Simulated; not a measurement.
Here is the system:

GeTe (alpha-GeTe type, space group R3m)

```xyz
2
Lattice="2.0935 1.2087 3.6868 -2.0935 1.2087 3.6868 0.0000 -2.4174 3.6868" Properties=species:S:1:pos:R:3 pbc="T T T"
Ge     0.0000     0.0000     2.5643
Te     0.0000     0.0000     8.4961
```

In each cell atom 1 (Ge, nearest neighbour Te at 2.815 Å; its periodic images, 4.19 Å or more away, move with it) moves by s·(0.000, 0.000, 1.000) (along Cartesian z), the rest being held.

Calculation: r2SCAN (plane waves to 500 eV, PAW, scalar-relativistic). k mesh 8×8×8 (Γ-centred), Fermi-Dirac smearing 0.05 eV. Energies are smeared free energies. As the smearing reaches across the gap at some points, energies and forces of such displacements shift with the k mesh and the smearing. GeTe was relaxed with its symmetry unable to fall. Spin-orbit coupling is left out, though Te is heavy. The zero of ΔE is the undisplaced structure.

The scan covers s from -0.280 to 0.280 Å in 11 points.

### Question
Is the energy the same for displacements of ±0.280 Å, and if not, which side lies higher?

### Answer
Not even: the negative side lies higher at ±0.280 Å. With its periodic images moving along, the atom's site symmetry in this cell is 3m.

### Question
What force acts on the atom along the line at s = -0.280 Å?

### Answer
1.50 eV/Å.

### Question
What is the energy change at s = 0.280 Å?

### Answer
102 meV/cell.

### Question
What is the force constant k = d²E/ds² of this move at s = 0?

### Answer
4.32 eV/Å².

### Question
With two atoms in the cell this is the zone-centre optical mode. What wavenumber follows?

### Answer
159 cm⁻¹.

(For displaced atoms, the force is minus the slope of the energy, and its curvature is a force constant, which sets phonon frequencies.)
